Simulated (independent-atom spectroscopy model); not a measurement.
# HoAlPd: electron backscattering and penetration

Material: HoAlPd, density 8.481 g/cm³ (from a DFT-relaxed cell). Monte Carlo simulation with 6000 electron tracks, free-atom Dirac elastic cross sections and the Joy-Luo stopping power; no straggling, secondaries or channelling.

Input settings:

```yaml
task: "sem"
elements: ["Ho", "Al", "Pd"]
counts: [1, 1, 1]
density: 8.481   # g/cm^3
beam_energy: [25, 30, 50]   # keV
tilt: 45   # deg
```

Beam tilt 45° from the normal.

| beam (keV) | backscatter coefficient | mean exit energy / beam energy | depth holding 99 % of tracks (nm) | median deposition depth (nm) | radius holding 90 % of exits (nm) |
| --- | --- | --- | --- | --- | --- |
| 25 | 0.52 | 0.78 | 1500 | 410 | 860 |
| 30 | 0.51 | 0.78 | 2100 | 570 | 1200 |
| 50 | 0.52 | 0.79 | 4700 | 1300 | 2600 |

Run: 2.6 s of CPU time on 1 thread of Intel(R) Xeon(R) Processor @ 2.60GHz (shared host), peak memory 0.87 GiB.
